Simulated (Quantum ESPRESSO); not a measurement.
```
AlRbF4
1.0
    5.09112     0.00000     0.00000
    0.00000     5.09112     0.00000
    0.00000     0.00000     6.28804
Rb Al F
2 2 8
Direct
  0.50000   0.00000   0.50000
  0.00000   0.50000   0.50000
  0.50000   0.50000   0.00000
  0.00000   0.00000   0.00000
  0.50000   0.50000   0.28072
  0.50000   0.50000   0.71928
  0.00000   0.00000   0.71928
  0.00000   0.00000   0.28072
  0.20222   0.70222   0.00000
  0.79778   0.29778   0.00000
  0.29778   0.20222   0.00000
  0.70222   0.79778   0.00000
```
Geometry: a computed entry of the Materials Project; it was not checked against measured cells. It is RbAlF4 in P4/mbm; whether this form has been observed was not checked. Stability against distortions was not tested. Forces on the atoms reach 0.30 eV/Å at this level.

A lattice sum over point charges, one formal value an element (Rb +1, Al +3, F -1), with no Sternheimer factor, costs far less than a self-consistent run. Taken along the main axis of each site's self-consistent tensor, it gives:

```
site                      V along that axis, point charges (a.u.)
------------------------  ---------------------------------------
Rb (atoms 1, 2)                                             0.006
Al (atoms 3, 4)                                            -0.021
F1 (atoms 5, 6, 7, 8)                                       0.128
F2 (atoms 9, 10, 11, 12)                                    0.226
```

### Question
How do the values of a PBE PAW density (pw.x of a modified build of Quantum ESPRESSO, JTH datasets) with the all-electron reconstruction of Petrilli and co-workers compare?

### Answer
| site | Vzz, PAW (a.u.) | PAW over point charges |
|---|---|---|
| Rb | 0.035 | 6.1 |
| Al | -0.287 | 14 |
| F1 | 0.628 | 4.9 |
| F2 | 1.177 | 5.2 |
  Cores are frozen. Against all-electron runs on small test molecules, this scheme's |Vzz| missed by −7 % on Al, −6 to +4 % (−29 % in KF) on F. Rb had no test against all-electron runs.
